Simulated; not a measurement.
BAs:
```xyz
2
Lattice="0.0000 2.3661 2.3661 2.3661 0.0000 2.3661 2.3661 2.3661 0.0000" Properties=species:S:1:pos:R:3 pbc="T T T"
As     3.5492     3.5492     3.5492
B      0.0000     0.0000     0.0000
```

x, y and z are the axes in which the lattice vectors are written.

Task: Give the high-frequency dielectric tensor and the Born effective charge tensors of the independent atoms from DFPT, DFT-LDA with PAW potentials.

Result: 
ε∞:
```
9.66  0.00  0.00
0.00  9.66  0.00
0.00  0.00  9.66
```
Z* of atom 1 (As), rows: field, columns: displacement, in e:
```
0.54  0.00  0.00
0.00  0.54  0.00
0.00  0.00  0.54
```
Z* of atom 2 (B), rows: field, columns: displacement, in e:
```
-0.54   0.00   0.00
 0.00  -0.54   0.00
 0.00   0.00  -0.54
```

Space group F-43m (zinc blende). The cell was relaxed with LDA under the symmetry of its start; phonons on a q-mesh show no instability. Scalar-relativistic: spin–orbit coupling is off unless named, which matters more the heavier the elements.

Potentials: the later of the program's two PAW sets.
